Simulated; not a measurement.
TiPbO3 (tetragonal-perovskite type, space group P4mm)

```
CELL_PARAMETERS angstrom
      3.84192     0.00000     0.00000
      0.00000     3.84192     0.00000
      0.00000     0.00000     4.48707
ATOMIC_POSITIONS crystal
  Ti 0.50000 0.50000 0.47506
  Pb 0.00000 0.00000 0.02361
  O  0.50000 0.50000 0.86311
  O  0.50000 0.00000 0.37211
  O  0.00000 0.50000 0.37211
```

The slice is a (0 -1 1) plane (indices of the conventional cell) through the point (0.500, 0.000, 0.372) (fractional), spanned by u = [100] and v = [011] in vectors of this cell: u (3.84 Å) and v (5.91 Å, at 90° to u). It covers one period; positions are fractions (u, v).

Method: r2SCAN (plane waves to 500 eV, PAW, scalar-relativistic). k mesh 9×9×8. Inside the PAW spheres the values are not all-electron values, and peaks at nuclei hang on which shells count as valence. Spin-orbit coupling is left out, though Pb is heavy. TiPbO3 is run without spin polarisation. TiPbO3 was relaxed with its symmetry unable to fall.

**Question.** Sketch the valence electron density on this plane as a map.

**Answer.** 
```
|@@%%**==::::::::::::==**%%|
|##**++----------------++**|
|====------========------==|
|::::::::--==++++==--::::::|
|......::--========--::....|
|::::....::--------::....::|
|====--::..::::::::..::--==|
|##**++--............--++**|
|@@%%**==::        ::==**%%|
|@@@@##==::        ::==##@@|
|@@%%**==::        ::==**%%|
|####++--..        ..--++##|
|++++==::..        ..::==++|
|----::..            ..::--|
|::::....            ....::|
|----::..            ..::--|
|++==--::..        ..::--==|
|##**++--..        ..--++**|
|@@%%**==::        ::==**%%|
|@@@@##==::........::==##@@|
```
Scale: ten equal steps from -1.42 (start of ' ') to 0.88 (end of '@'), in the order ' .:-=+*#%@'. Values: log₁₀ of the valence density in e/Å³. The map has 13 points along u (two characters each, u = 0 at the left) and 20 along v (v = 0 in the bottom row). The scale is logarithmic, as a density can span decades between atoms and voids.
